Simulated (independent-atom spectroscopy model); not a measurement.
# Ion backscattering of Ce₃AlZnS₇

Material: Ce₃AlZnS₇, density 4.457 g/cm³ (from a DFT-relaxed cell). Calculated for a thin film: kinematic factor at the mean atomic weight, Rutherford cross section in the laboratory frame with L'Ecuyer screening, area = atoms × cross section. Energy loss, isotope splitting and nuclear resonances are left out, resolution is ideal, and atoms about as light as the ion give no peak.

Conditions: 1.5 MeV ⁴He ions, scattering angle 170°.

```
energy (keV)  assignment  relative intensity  kinematic factor  cross section (b/sr)
         829          Al                 1.6            0.5525                 0.378
         911           S                17.5            0.6076                 0.579
        1176          Zn                 8.9            0.7840                  2.08
        1339          Ce               100.0            0.8928                  7.74
```

**Question.** How do the shares of the listed intensity compare with the atomic fractions?

**Answer.** Ce: 78.1 % of the intensity, 25.0 % of the atoms; S: 13.6 % of the intensity, 58.3 % of the atoms; Zn: 7.0 % of the intensity, 8.3 % of the atoms; Al: 1.3 % of the intensity, 8.3 % of the atoms. The Rutherford cross section grows roughly as Z².
